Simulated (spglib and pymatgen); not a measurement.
```cif
data_Gd4O12Sc4
_chemical_formula_sum 'Gd4 Sc4 O12'
_space_group_name_H-M_alt 'Pnma'
_space_group_IT_number 62
_space_group_name_Hall '-P 2ac 2n'
_cell_length_a 5.75678
_cell_length_b 7.96256
_cell_length_c 5.49028
_cell_angle_alpha 90.000
_cell_angle_beta 90.000
_cell_angle_gamma 90.000
loop_
_atom_site_label
_atom_site_type_symbol
_atom_site_symmetry_multiplicity
_atom_site_Wyckoff_symbol
_atom_site_fract_x
_atom_site_fract_y
_atom_site_fract_z
_atom_site_occupancy
Gd1 Gd 4 c 0.43966 0.25000 0.48114 1
Sc1 Sc 4 b 0.00000 0.00000 0.50000 1
O1 O 8 d 0.19615 0.06502 0.19357 1
O2 O 4 c 0.05166 0.25000 0.62371 1
```

**Question.** With the formal charges Gd +3, Sc +3, O -2, give the electrostatic site potentials and the Ewald energy per formula unit.

**Answer.** Ewald energy -162.43 eV per GdScO3 (-15672 kJ/mol). Potentials: Gd (4c) -29.58 V, Sc (4b) -34.03 V, O (8d) 22.30 V, O (4c) 22.41 V (zero of potential: the cell average). This is the point-charge term alone, without repulsion, polarisation or covalency.

Structure: Materials Project mp-5690, relaxed with DFT. By spglib and pymatgen, symprec 0.01 Å.
